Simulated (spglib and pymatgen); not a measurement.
Space group Fm-3m (No. 225); a = b = c = 6.545 Å, α = β = γ = 90.00°

```
atom  site  symmetry       x       y       z
----  ----  --------  ------  ------  ------
Li      4b      m-3m  0.5000  0.5000  0.5000
Li      8c      -43m  0.2500  0.2500  0.2500
Sb      4a      m-3m  0.0000  0.0000  0.0000
```

Question: Compute the powder pattern for neutron radiation (λ = 1.5401 Å).

Answer: Simulated powder pattern, neutron, λ = 1.5401 Å (kinematic, ideal powder, no thermal factors, coherent scattering alone; the 30 strongest lines at most, above 1 %, up to 2θ = 90°):

| 2θ (°) | I/Imax (%) | hkl |
|---|---|---|
| 23.52 | 100 | (111) |
| 27.22 | 57 | (200) |
| 45.94 | 87 | (311) |
| 48.10 | 27 | (222) |
| 61.71 | 54 | (331) |
| 63.49 | 52 | (420) |
| 75.38 | 55 | (511)+(333) |
| 88.22 | 70 | (531) |
| 89.81 | 43 | (442)+(600) |

The structure is the DFT-relaxed one (GGA, GGA+U or r2SCAN) of Materials Project entry mp-2074. By spglib and pymatgen, symprec 0.01 Å.
